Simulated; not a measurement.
Eu:
```
CELL_PARAMETERS angstrom
     -2.11706     2.11706     2.11706
      2.11706    -2.11706     2.11706
      2.11706     2.11706    -2.11706
ATOMIC_POSITIONS crystal
  Eu 0.00000 0.00000 0.00000
```
Starting moments (μB, in the order of the atoms Eu): 7.2.

Relaxed with the unnamed program at the PBEsol level (PAW). Indices refer to the conventional cell of Im-3m, a = b = c = 4.2341 Å, α = β = γ = 90.00°.

Q: Simulate the powder diffraction pattern (Fe Kα, λ = 1.93735 Å; lines above 1 %) up to 2θ = 90°.

A: Simulated powder pattern, Fe Kα, λ = 1.93735 Å (kinematic, ideal powder, no thermal factors, no anomalous dispersion; the 30 strongest lines at most, above 1 %, up to 2θ = 90°):

```tsv
2θ (°)	d (Å)	I/Imax (%)	hkl
37.75	2.994	100	(110)
54.46	2.117	18	(200)
68.17	1.729	38	(211)
80.64	1.497	12	(220)
```

The cell was relaxed with PBEsol under the symmetry of its start. Magnetic state: ferromagnetic, chosen from 3 collinear starts compared on coarse meshes (ties went to the first, and starts can fall back to one state), not a proven ground state. Textbook magnetic order: helical. The volume lies over 15 % below that of the usual cell of this phase: another minimum, or an error of the functional. Caveat: open 4f shells can settle in a state that is not the lowest. No Hubbard U is applied. Spin–orbit coupling is left out wherever it is not named.

Potentials: the later of the program's two PAW sets.
